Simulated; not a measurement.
**AuCu3-type ThPb₃**

Level of theory: DFT, LDA, scalar-relativistic, no spin polarisation; plane waves to 420 eV with PAW datasets, Γ-centred 8×8×8 mesh, 0.05 eV Gaussian smearing. The datasets are the program's generated set soft_2.

Space group Pm-3m (No. 221). a = 4.792 Å, b = 4.792 Å, c = 4.792 Å, α = 90.00°, β = 90.00°, γ = 90.00°
| atom | site | symmetry | x | y | z |
| --- | --- | --- | --- | --- | --- |
| Th | 1a | m-3m | 0.0000 | 0.0000 | 0.0000 |
| Pb | 3c | 4/mm.m | 0.0000 | 0.5000 | 0.5000 |

The start was a prototype's sites filled with these elements; the Crystallography Open Database holds the compound in this structure.

Task: Which orbitals carry the states at the Fermi level, and how many states are there?

Result: Within 0.1 eV of it: Pb 6p 46 %, Th 5f 28 %, Th 6d 19 % (shares among the projected shells; no valence p shell of Th is among them). The density of states at the Fermi level is about 2.8 states/eV per cell, averaged over 0.3 eV.

Density of states (tetrahedra, averaged over 0.3 eV; states/eV per cell of 4 atoms; energy in eV from the Fermi level; projections on Löwdin-orthogonalised atomic orbitals, summed over sites):

```tsv
E	total	Th 5f	Pb 6p	Th 6d	Pb 6s	Th 7s
-6.70	0.1	0.0	0.0	0.0	0.1	0.0
-6.40	0.0	0.0	0.0	0.0	0.0	0.0
-6.10	0.0	0.0	0.0	0.0	0.0	0.0
-5.80	0.0	0.0	0.0	0.0	0.0	0.0
-5.50	0.0	0.0	0.0	0.0	0.0	0.0
-5.20	0.0	0.0	0.0	0.0	0.0	0.0
-4.90	0.0	0.0	0.0	0.0	0.0	0.0
-4.60	0.1	0.0	0.1	0.0	0.0	0.0
-4.30	0.5	0.0	0.4	0.1	0.0	0.0
-4.00	1.7	0.0	1.2	0.2	0.1	0.2
-3.70	1.3	0.0	0.8	0.2	0.1	0.1
-3.40	1.6	0.0	1.1	0.2	0.1	0.1
-3.10	1.9	0.0	1.3	0.3	0.1	0.1
-2.80	2.6	0.0	1.7	0.6	0.1	0.0
-2.50	4.1	0.1	2.7	1.1	0.1	0.0
-2.20	3.4	0.1	2.0	1.1	0.1	0.0
-1.90	3.2	0.1	1.8	1.0	0.2	0.0
-1.60	1.6	0.1	0.9	0.4	0.1	0.0
-1.30	3.4	0.2	1.9	0.8	0.3	0.1
-1.00	1.2	0.1	0.6	0.3	0.1	0.0
-0.70	1.2	0.2	0.6	0.3	0.1	0.0
-0.40	3.0	0.5	1.5	0.7	0.2	0.1
-0.10	2.5	0.6	1.2	0.5	0.1	0.0
0.20	3.7	1.0	1.6	0.7	0.2	0.0
0.50	2.1	0.7	0.8	0.4	0.1	0.0
0.80	3.1	1.2	1.0	0.6	0.2	0.1
1.10	3.0	1.5	0.7	0.5	0.1	0.0
1.40	7.3	4.8	0.7	1.4	0.2	0.0
1.70	20.1	16.4	0.6	2.5	0.2	0.1
2.00	10.1	7.5	0.5	1.2	0.3	0.4
2.30	9.5	5.4	0.6	2.6	0.5	0.3
2.60	6.5	2.2	1.5	2.2	0.4	0.2
2.90	4.9	1.1	1.4	1.7	0.4	0.1
3.20	2.8	0.4	1.0	0.9	0.2	0.1
3.50	1.6	0.2	0.6	0.5	0.1	0.0
3.80	3.6	0.3	1.8	0.8	0.2	0.1
4.10	2.9	0.2	1.6	0.5	0.1	0.1
```

These numbers lack spin–orbit coupling. The relaxed cell is 4 % smaller in volume than the cell of this structure in the Crystallography Open Database (28.68 Å³/atom, 1983).

The LDA single point behind this (4 atoms in its input) took 21 s of wall time on 4 threads (processor not recorded). The command was `dft run input.yaml --threads 4 --pin off --max-ram 4096MiB --backend cpu --events-out ev --progress --plain --runs-dir out`. The program was a development build.
